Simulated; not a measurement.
SiSe$_{2}$:
```
SiSe2
1.0
   -2.99366     4.87288     2.92387
    2.99366    -4.87288     2.92387
    2.99366     4.87288    -2.92387
Se Si
4 2
Direct
  0.87708   0.78663   0.66371
  0.37708   0.71337   0.09046
  0.62292   0.28663   0.90954
  0.12292   0.21337   0.33629
  0.75000   0.75000   0.00000
  0.25000   0.25000   0.00000
```

Relaxed with r²SCAN+D4. DFT-r²SCAN+D4 with PAW potentials gives a gap of 2.10 eV.

Question: What gap does HSE06 give on the same cell (PAW)?

Answer: 2.69 eV, 0.59 eV more. The hybrid was solved on a coarser mesh and at special points; its gap is the smallest among all of these.

```json
[
 {"k": "Γ", "v1 r²SCAN+D4": "-0.51", "c1 r²SCAN+D4": "3.22", "v1 HSE06": "?", "c1 HSE06": "?"},
 {"k": "X", "v1 r²SCAN+D4": "-0.22", "c1 r²SCAN+D4": "2.10", "v1 HSE06": "-0.24", "c1 HSE06": "2.69"},
 {"k": "S", "v1 r²SCAN+D4": "-0.65", "c1 r²SCAN+D4": "2.98", "v1 HSE06": "?", "c1 HSE06": "?"},
 {"k": "R", "v1 r²SCAN+D4": "-0.62", "c1 r²SCAN+D4": "2.81", "v1 HSE06": "-0.63", "c1 HSE06": "3.41"},
 {"k": "T", "v1 r²SCAN+D4": "-0.07", "c1 r²SCAN+D4": "3.37", "v1 HSE06": "-0.08", "c1 HSE06": "4.03"},
 {"k": "W", "v1 r²SCAN+D4": "-0.82", "c1 r²SCAN+D4": "2.95", "v1 HSE06": "-0.84", "c1 HSE06": "3.56"},
 {"k": "Σ0", "v1 r²SCAN+D4": "-0.04", "c1 r²SCAN+D4": "2.69", "v1 HSE06": "?", "c1 HSE06": "?"},
 {"k": "Λ0", "v1 r²SCAN+D4": "-0.73", "c1 r²SCAN+D4": "2.42", "v1 HSE06": "?", "c1 HSE06": "?"}
]
```

Question: Top valence (v1) and lowest conduction level (c1) in eV from each method's valence maximum (which need not be a listed point): supply the withheld HSE06 values.

Answer: 
- S, v1 HSE06: -0.64
- S, c1 HSE06: 3.59
- Γ, v1 HSE06: -0.46
- Γ, c1 HSE06: 3.76
- Σ0, v1 HSE06: -0.04
- Σ0, c1 HSE06: 3.31
- Λ0, v1 HSE06: -0.77
- Λ0, c1 HSE06: 3.01

Cost on shared cores: the r²SCAN+D4 run (SCF on a 7×7×7 mesh, then bands and DOS) about 4 core-minutes (a rough figure), the HSE06 run (SCF on 4×4×4, then a few points) roughly 9 core-minutes; the tasks are unlike.

Space group Ibam. The r²SCAN+D4 relaxation kept the symmetry of its start; of distortions, only those at the zone centre were tested. Scalar-relativistic: spin–orbit coupling is off unless named, which matters more the heavier the elements.

Potentials: the later of the program's two PAW sets.
